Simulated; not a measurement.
## TiIn2: course of a relaxation

Method: DFT PBE, scalar-relativistic, plane waves, PAW. (420 eV cutoff, 12×12×14 k-mesh, Gaussian smearing of 0.10 eV, no spin polarisation)

What was changed in ZrB2: B → In, Zr → Ti on all its sites, cell and atoms relaxed.

Command:

```bash
dft run input.yaml --threads 1 --pin off --max-ram 1331MiB --backend cpu --events-out ev --progress --plain --runs-dir out
```

Input:

```yaml
crystal:
  lattice:
    - [4.9388585786, 0.0, 0.0]
    - [-2.4694292893, 4.2771769948, 0.0]
    - [0.0, 0.0, 3.025428523]
  atoms:
    - { symbol: Ti, position: [0.0, 0.0, 0.0] }
    - { symbol: In, position: [0.3333333333, 0.6666666667, 0.5] }
    - { symbol: In, position: [0.6666666667, 0.3333333333, 0.5] }
basis:
  ecutwfc: 420
kpoints:
  mp_grid: { grid: [12, 12, 14] }
hamiltonian:
  xc: pbe
scf:
  occupations: { method: gaussian, width: 0.1 }
output:
  forces: true
  stress: true
  eigenvalues: true
relax:
  adjacent_minimum: "off"
  f_tol: 0.01
  max_steps: 60
  cell: { stress_tol: 0.1 }
```

F is the free energy. Steps run on the plane waves of an earlier cell, but the last one, and at times one on the way, on a freshly chosen basis, so a repeated geometry can differ a little in energy.

Steps:

```
step F − F(1) (eV) largest force component (eV/Å) V (Å³/atom) P (GPa)
   1         0.0000                           0.000       21.303    -0.19
   2        -0.0004                           0.000       21.203     0.20
   3        -0.0004                           0.000       21.252     0.02
   4        -0.0004                           0.000       21.252     0.02
```

Relaxed structure:

```
CELL_PARAMETERS angstrom
4.94235 0.00000 0.00000
-2.47117 4.28020 0.00000
0.00000 0.00000 3.01381
ATOMIC_POSITIONS crystal
Ti 0.00000 0.00000 0.00000
In 0.33333 0.66667 0.50000
In 0.66667 0.33333 0.50000
```

It takes space group P6/mmm (No. 191, hexagonal). The conventional cell has a = 4.942 Å, b = 4.942 Å, c = 3.014 Å, α = 90.00°, β = 90.00°, γ = 120.00°. Ti (site symmetry 6/mmm) has 2 Ti at 3.01 Å and 12 In at 3.23 Å as nearest neighbours. In (site symmetry -6m2) has 5 In at 2.85 to 3.01 Å and 6 Ti at 3.23 Å as nearest neighbours.

The run converged. The run took about 110 core-seconds.